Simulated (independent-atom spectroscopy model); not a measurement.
Simulated: angle-resolved photoelectron peak ratio of a uniform film on a substrate, with effective attenuation lengths from TPP-2M inelastic mean free paths (nominal band gaps) corrected for elastic scattering by the single-scattering albedo, Dirac-Hartree-Slater cross sections, magic-angle geometry in the dipole approximation. Angles are from the surface normal. Film TiO₂ (3.88 g/cm³) on GaAs (5.32 g/cm³), photon energy 1486.7 eV, peaks O 1s (film) and Ga 2p3/2 (substrate).

Attenuation lengths: 1.79 nm for the film peak in the film, 0.820 nm for the substrate peak in the film and 0.826 nm in the substrate.

**Question.** The model is R = R∞·[1 − exp(−d/(L_f cos θ))]/exp(−d/(L_s cos θ)), with L_f and L_s the lengths of the film and substrate peaks in the film, and R∞ = 0.7824 the ratio of the two bulk signals. How thick is the film?

```
emission angle (°)  film/substrate ratio
                 0                  14.3
                10                  15.1
                20                  18.0
                30                  24.8
                40                  41.8
                45                  60.5
                50                  97.4
                55                   182
```

**Answer.** d = 2.6 nm. At normal emission 1 − exp(−d/L_f) = 0.766 and exp(−d/L_s) = 0.0419, which gives R ≈ 14.3.
